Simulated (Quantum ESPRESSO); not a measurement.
# Planted mistakes on one cell of SiPF3O3

These are calculations, not measurements. They come from pw.x of Quantum ESPRESSO 7.5, a plane-wave density functional program, with PseudoDojo standard norm-conserving files (v0.5 for PBE, v0.4.1 for LDA and PBEsol). The cells are made up: elements, strain and atom displacements were drawn at random, and nothing was relaxed. There is no spin polarisation, spin-orbit coupling or dispersion term.

The cell has 9 sites of a quartz lattice. Sites 1 to 3 hold Si empty P; sites 4 to 9 hold F O O F F O. Cell vectors in Å: (5.082, 0.000, 0.000); (-2.541, 4.401, 0.000); (0.000, 0.000, 5.578). Settings: PBE, cutoff 1143 eV, 5 x 5 x 4 k mesh shifted by half a step, Fermi-Dirac smearing of 0.025 eV.

The intended run has a self-consistency threshold of 1e-07 eV, a smearing term of 0.000 eV, a pressure of -3.86 GPa and 14 iterations. Each further run changes one thing: all lengths scaled by 1.0148; atoms of sites 6 and 8 exchanged; cutoff 680 eV; files of PBEsol; k mesh 1 x 1 x 1; one electron removed; smearing 0.37 eV; threshold 0.05 eV. A coarse mesh keeps the shift, and a charged cell sits in a uniform background.

| run | change of free energy (eV) | smearing term -TS (eV) | change of P (GPa) | largest change of a force component (eV/Å) | iterations |
| --- | --- | --- | --- | --- | --- |
| A | 0.004 | 0.000 | 0.05 | 0.057 | 7 |
| B | 3.616 | -0.009 | 4.89 | 5.609 | 17 |
| C | -0.169 | -0.463 | 1.39 | 0.871 | 13 |
| D | 0.117 | 0.000 | -0.28 | 0.578 | 15 |
| E | 12.106 | 0.000 | -2.29 | 0.273 | 14 |
| F | 0.193 | 0.000 | -3.17 | 0.869 | 15 |
| G | 5.146 | 0.000 | -33.63 | 0.098 | 14 |
| H | -0.631 | -0.035 | -11.34 | 3.755 | 16 |

A rerun of the intended cell at 1437 eV and k mesh 7 x 7 x 6 moved values by no more than 0.003 eV in the cell's energy, 0.02 GPa in stress and 0.002 eV/Å in force.

Question: which change belongs to which run?

## Worked reading

Run A has the fewest iterations, as a run stopped early does. Run C has the largest smearing term, as wide smearing gives. Run G has a higher energy and the largest fall in pressure, as too small a basis gives. Run F changes the volume by a factor of 1.0451; minus its pressure change over the logarithm of that factor, 72 GPa, is a rough bulk modulus with clamped atoms. Energies from files of another functional, or of a charged cell, have another zero and say nothing on stability; the pressure of a charged cell rests on the program's zero of potential too.

## Key

| run | change |
| --- | --- |
| A | threshold 0.05 eV |
| B | atoms of sites 6 and 8 exchanged |
| C | smearing 0.37 eV |
| D | k mesh 1 x 1 x 1 |
| E | files of PBEsol |
| F | all lengths scaled by 1.0148 |
| G | cutoff 680 eV |
| H | one electron removed |